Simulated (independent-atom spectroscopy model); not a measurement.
**CrIr₃: ion backscattering**

Material: CrIr₃, density 18.812 g/cm³ (from a DFT-relaxed cell). Simulated ion backscattering from a thin film (Rutherford cross sections with L'Ecuyer screening, mean atomic weights, no energy loss or resonances); ideal resolution, and atoms about as light as the ion give no peak.

Input settings:

```yaml
task: "rbs"
elements: ["Cr", "Ir"]
counts: [1, 3]
density: 18.812   # g/cm^3
ion: "He"
ion_energy: 2.0   # MeV
scattering_angle: 160   # deg
```

Conditions: 2 MeV ⁴He ions, scattering angle 160°.

```
energy (keV)  assignment  relative intensity  kinematic factor  cross section (b/sr)
        1483          Cr                 3.2            0.7414                 0.782
        1845          Ir               100.0            0.9224                  8.03
```

Task: How do the shares of the listed intensity compare with the atomic fractions?

Result: Ir: 96.9 % of the intensity, 75.0 % of the atoms; Cr: 3.1 % of the intensity, 25.0 % of the atoms. The Rutherford cross section grows roughly as Z².
